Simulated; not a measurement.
MnS (nearly rock salt, R-3m), DFT-r²SCAN with PAW potentials. The conduction-band minimum lies at F, with 3 equivalent valleys. Second derivatives d²E/dk² of the lowest band at one valley (eV·Å²), along Cartesian directions:

```tsv
direction	d²E/dk²
[100]	5.583
[010]	7.642
[001]	4.024
[110]	4.825
[101]	3.177
[011]	4.899
```

Task: Find the principal effective masses, the density-of-states mass and the conductivity mass.

Result: Off-diagonal terms follow from H_xy = H[110] − (H_xx + H_yy)/2, and m*/mₑ = 7.620 eV·Å² over each eigenvalue: 0.88, 1.2, 3.2. One valley's DOS mass (m₁m₂m₃)^(1/3) = 1.5, conductivity mass 3/(Σ 1/mᵢ) = 1.3 mₑ.

Task: What effective density of states Nc follows at 300 K for parabolic valleys?

Result: Nc = 2.509e19 × 3 × (1.5)^(3/2) ≈ 1.4e20 cm⁻³.

The cell lies within 0.08 Å of space group Fm-3m (rock salt), so the lower symmetry may be a remainder of the relaxation or due to the spin order. The cell was relaxed with r²SCAN under the symmetry of its start, as lowered by the spin order. Magnetic state: antiferromagnetic, chosen from 3 collinear starts compared on coarse meshes (ties went to the first, and starts can fall back to one state), not a proven ground state. Other orbital occupations within this spin state were not tried. No Hubbard U is applied. Point labels and valley counts follow the cell and symmetry of the run, lower than the named group.

Potentials: the later of the program's two PAW sets.

Edges and masses are those of Kohn–Sham bands, whose gap is no quasiparticle gap.
